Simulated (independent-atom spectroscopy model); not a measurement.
X-ray reflectivity of CeO₂ / SrTiO₃

Simulated: specular X-ray reflectivity by Parratt recursion with Névot-Croce roughness and Henke factors; no beam divergence or background; θ is the grazing angle of incidence, not 2θ. Photon energy 8047.8 eV; layers from the top.

```
 layer  density (g/cm³)  thickness (nm)  roughness of its top (nm)
  CeO₂             6.15            10.3                       0.87
SrTiO₃             5.12       substrate                       0.13
```

| θ (°) | log₁₀ R |
| --- | --- |
| 0.1 | -0.04 |
| 0.15 | -0.06 |
| 0.2 | -0.09 |
| 0.25 | -0.14 |
| 0.3 | -0.27 |
| 0.35 | -0.73 |
| 0.4 | -1.07 |
| 0.45 | -1.43 |
| 0.5 | -1.82 |
| 0.55 | -2.19 |
| 0.6 | -2.42 |
| 0.65 | -2.53 |
| 0.7 | -2.61 |
| 0.75 | -2.73 |
| 0.8 | -2.91 |
| 0.85 | -3.17 |
| 0.9 | -3.48 |
| 0.95 | -3.77 |
| 1 | -3.89 |
| 1.05 | -3.88 |
| 1.1 | -3.87 |
| 1.15 | -3.93 |
| 1.2 | -4.09 |
| 1.25 | -4.35 |
| 1.3 | -4.74 |
| 1.35 | -5.28 |
| 1.4 | -5.45 |
| 1.45 | -5.16 |
| 1.5 | -4.99 |
| 1.55 | -4.97 |
| 1.6 | -5.07 |
| 1.65 | -5.30 |
| 1.7 | -5.69 |
| 1.75 | -6.39 |
| 1.8 | -7.00 |
| 1.85 | -6.24 |
| 1.9 | -5.93 |
| 1.95 | -5.83 |
| 2 | -5.86 |
| 2.05 | -5.99 |
| 2.1 | -6.18 |
| 2.15 | -6.41 |
| 2.2 | -6.54 |
| 2.25 | -6.52 |
| 2.3 | -6.45 |
| 2.35 | -6.41 |
| 2.4 | -6.41 |
| 2.45 | -6.47 |
| 2.5 | -6.54 |
| 2.55 | -6.63 |
| 2.6 | -6.69 |
| 2.65 | -6.72 |
| 2.7 | -6.74 |
| 2.75 | -6.76 |
| 2.8 | -6.78 |
| 2.85 | -6.81 |
| 2.9 | -6.85 |
| 2.95 | -6.90 |
| 3 | -6.94 |
| 3.05 | -6.97 |

The reflectivity stays below one half from 0.35° on. Away from its ends the grid shows 4 minima deeper than 0.02 in log₁₀ R, and log₁₀ R is -7.0 at 3.05°.
